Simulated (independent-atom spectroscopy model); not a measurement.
**X-ray reflectivity of GaN / V / BaTiO₃ / W / SiC**

Model calculation of the specular X-ray reflectivity by Parratt recursion with Névot-Croce roughness and Henke factors; no beam divergence or background; θ is the grazing angle of incidence, not 2θ. Photon energy 8047.8 eV; layers from the top.

| layer | density (g/cm³) | thickness (nm) | roughness of its top (nm) |
| --- | --- | --- | --- |
| GaN | 6.08 | 19.1 | 0.75 |
| V | 5.64 | 8.96 | 0.35 |
| BaTiO₃ | 5.31 | 7.32 | 0.79 |
| W | 18.51 | 3.98 | 0.41 |
| SiC | 3.21 | substrate | 0.29 |

(θ (°), log₁₀ R): (0.070, 0.00), (0.090, -0.01), (0.110, -0.01), (0.130, -0.01), (0.150, -0.01), (0.170, -0.01), (0.190, -0.01), (0.210, -0.02), (0.230, -0.02), (0.250, -0.02), (0.270, -0.03), (0.290, -0.04), (0.310, -0.05), (0.330, -0.13), (0.350, -0.58), (0.370, -0.47), (0.390, -1.21), (0.410, -0.85), (0.430, -0.51), (0.450, -0.69), (0.470, -1.28), (0.490, -0.92), (0.510, -0.69), (0.530, -0.76), (0.550, -1.06), (0.570, -1.15), (0.590, -0.92), (0.610, -0.87), (0.630, -1.01), (0.650, -1.31), (0.670, -1.39), (0.690, -1.21), (0.710, -1.16), (0.730, -1.28), (0.750, -1.53), (0.770, -1.63), (0.790, -1.48), (0.810, -1.42), (0.830, -1.52), (0.850, -1.77), (0.870, -2.00), (0.890, -1.93), (0.910, -1.82), (0.930, -1.86), (0.950, -2.07), (0.970, -2.38), (0.990, -2.44), (1.010, -2.30), (1.030, -2.28), (1.050, -2.46), (1.070, -2.87), (1.090, -3.38), (1.110, -3.18), (1.130, -3.01), (1.150, -3.12), (1.170, -3.62), (1.190, -5.37), (1.210, -3.97), (1.230, -3.67), (1.250, -3.90)

The reflectivity stays below one half from 0.35° on. Away from its ends the grid shows 10 minima deeper than 0.02 in log₁₀ R, and log₁₀ R is -3.9 at 1.25°.
